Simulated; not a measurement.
# CsPaO2 (NaFeO2-type structure)

Level of theory: DFT, PBE, scalar-relativistic, collinear spin; plane waves to 420 eV with PAW datasets, Γ-centred 10×10×5 mesh, 0.05 eV Gaussian smearing; PAW files: the program's generated set soft_2.

```
CELL_PARAMETERS angstrom
1.85899 -1.07329 13.91996
-1.85899 -1.07329 13.91996
0.00000 -4.29316 13.91996
ATOMIC_POSITIONS crystal
Cs 0.49999 0.49999 0.75000
Pa 0.00000 0.00000 0.00000
O 0.28766 0.28766 0.85617
O 0.71234 0.71234 0.64383
Cs 0.50001 0.50001 0.25000
Pa 0.00000 0.00000 0.50000
O 0.28766 0.28766 0.35617
O 0.71234 0.71234 0.14383
```

The structure was built from a prototype; whether the compound forms in it isn't claimed.

Magnetic state: antiferromagnetic, site spin moments Pa 0.81, -0.81 μB.

Cell and atoms are those of this level's equilibrium.

Path: Γ–T–H2 | H0–L–Γ–S0 | S2–F–Γ, with Γ = (0.000, 0.000, 0.000), T = (1.000, 1.000, 1.000), H2 = (1.317, 0.683, 1.000), H0 = (0.683, 0.000, 0.365), L = (0.500, 0.000, 0.000), S0 = (0.341, -0.341, 0.000), S2 = (1.000, 0.341, 0.683), F = (1.000, 0.500, 1.000) in reciprocal vectors of the calculation's cell.

The run's cell is 2 times the crystal's primitive cell, to hold the magnetic order, so the bands are folded: in its zone Γ = T, which the primitive cell's zone keeps apart.

Bands as a text map, energy in eV from the Fermi level (dashes), each leg drawn with the same width, + spin up, o spin down, # both:
```
  2.86 |#      # ###########      # #### ###########     # ## #
  2.57 |###  #####   ##### ###   # ####### # ##### ###  # #####
  2.29 |#############     # ##################    # ###########
  2.00 |###########        ################        ############
  1.71 |#############      ##################      ############
  1.43 |#################################### ##################
  1.14 |  ####  ######################  ###################### 
  0.86 |#######################################################
  0.57 |#######################################################
  0.29 |########## ###########    ####################   ######
  0.00 |----------##-#############-#-#---#-#-################--
 -0.29 |######### ####       #######  ### ####       ######  ##
 -0.57 |##########    ########   #  ######    ######### #  ####
 -0.86 |                      ###                      #       
 -1.14 |                                                       
 -1.43 |                                                       
 -1.71 |                                                       
 -2.00 |                                                       
 -2.29 |                                                       
 -2.57 |                                                       
 -2.86 |                                                       
 -3.14 |                                                       
 -3.43 |                                                       
 -3.71 |                                                       
 -4.00 |                                                       
 -4.29 |                                                       
 -4.57 |           ###############         ###############     
 -4.86 |#######################################################
        Γ      T      HH       L       Γ       SS      F      Γ
```

By these bands, is it a metal or an insulator, and if it has a gap, where are the band edges on this path?

A metal: bands cross the Fermi level.

Semilocal functionals without a Hubbard U often give a metal, as here, for f-electron compounds that are insulators. Spin–orbit coupling, which matters for such heavy elements, is left out. The run wasn't fully tested for a lower electronic state. Site moments are of spin, integrated over atomic spheres.

Run time: the run behind this (8 atoms in its input, 3 SCF iterations) took 7.3 min on 2 threads (processor not recorded). The program was a development build.
